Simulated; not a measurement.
PbS (rock salt)

```xyz
2
Lattice="0.0000 3.0045 3.0045 3.0045 0.0000 3.0045 3.0045 3.0045 0.0000" Properties=species:S:1:pos:R:3 pbc="T T T"
Pb     0.0000     0.0000     0.0000
S      3.0045     3.0045     3.0045
```

E(V) scan at fixed shape, V₀ the volume above. Symmetry pins the atoms to their sites.

These are PBE (plane waves to 420 eV, PAW, scalar-relativistic) values and carry that method's errors. k mesh 10×10×10 (Γ-centred), Fermi-Dirac smearing 0.05 eV. The energy includes the smearing's −TS. Compression counts positive. PbS was relaxed with its symmetry unable to fall. Spin-orbit coupling is left out, though Pb is heavy. The relaxation of PbS began in Pnma and ended in this group. ΔE is measured from the relaxed starting cell.

| V (Å³/atom) | ΔE (meV/atom) |
|---|---|
| 24.410 | 53.7 |
| 24.953 | 33.1 |
| 25.495 | 17.9 |
| 26.038 | 7.7 |
| 26.580 | 1.8 |
| 27.122 | 0.0 |
| 27.665 | 1.7 |
| 28.207 | 6.7 |
| 28.750 | withheld |
| 29.292 | 25.0 |
| 29.835 | 37.7 |

Problem. Fit a third-order Birch-Murnaghan form (E₀, V₀, B₀, B₀′ free) to the given rows and predict ΔE at V = 28.750.

Solution. Least squares on the 10 given rows: ΔE = E₀ + (9V₀B₀/16)·y²·[2 + (B₀′ − 4)y], y = (V₀/V)^(2/3) − 1, with V₀ = 27.122 Å³/atom, B₀ = 52.72 GPa (160.2 GPa = 1 eV/Å³; the term in eV is multiplied by 1000), B₀′ = 4.30, E₀ = 0.00 meV/atom; root-mean-square residual 0.04 meV/atom. At 28.750 the fit gives 14.5 meV/atom; the calculation gives 14.5 meV/atom, the same to the digits shown. For the pressure the fit gives -2.71 GPa against the computed -2.71 GPa.

(Under strain, the slope of the energy per volume gives the stress and its curvature an elastic modulus.)
